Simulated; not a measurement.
Input and command of a calculation (plane waves; scalar-relativistic PAW potentials unless the input names others):

```yaml
crystal:
  lattice:
    - [3.8317127453, 0.0, 0.0]
    - [0.0, 3.8317127453, 0.0]
    - [0.0, 0.0, 3.8317127453]
  atoms:
    - { symbol: Ti, position: [0.5, 0.5, 0.5] }
    - { symbol: Fe, position: [0.0, 0.0, 0.0], spin: 3.95 }
    - { symbol: O, position: [0.5, 0.0, 0.5], spin: 0.12 }
    - { symbol: O, position: [0.5, 0.5, 0.0], spin: 0.12 }
    - { symbol: O, position: [0.0, 0.5, 0.5], spin: 0.12 }
basis:
  ecutwfc: 420
kpoints:
  mp_grid: { grid: [10, 10, 10] }
hamiltonian:
  xc: pbe
scf:
  occupations: { method: gaussian, width: 0.1 }
  max_iter: 80
output:
  forces: true
  eigenvalues: true
  stress: true
magnetization:
  spin_polarized: many
```

```bash
dft run input.yaml --threads 1 --pin off --max-ram 2560MiB --backend cpu --events-out ev --progress --plain --runs-dir out
```

Task: What is wrong with this input?

Result: The program refuses it, because of a value of the wrong type (magnetization.spin_polarized: true → "many"). With the sound run's settings it is accepted.

Abridged log:
```
Error: YAML parse error: error: line 26 column 19: invalid boolean (strict mode expects true/false)
  --> <input>:26:19
   |
24 |   stress: true
25 | magnetization:
26 |   spin_polarized: many
   |                   ^ invalid boolean (strict mode expects true/false)
```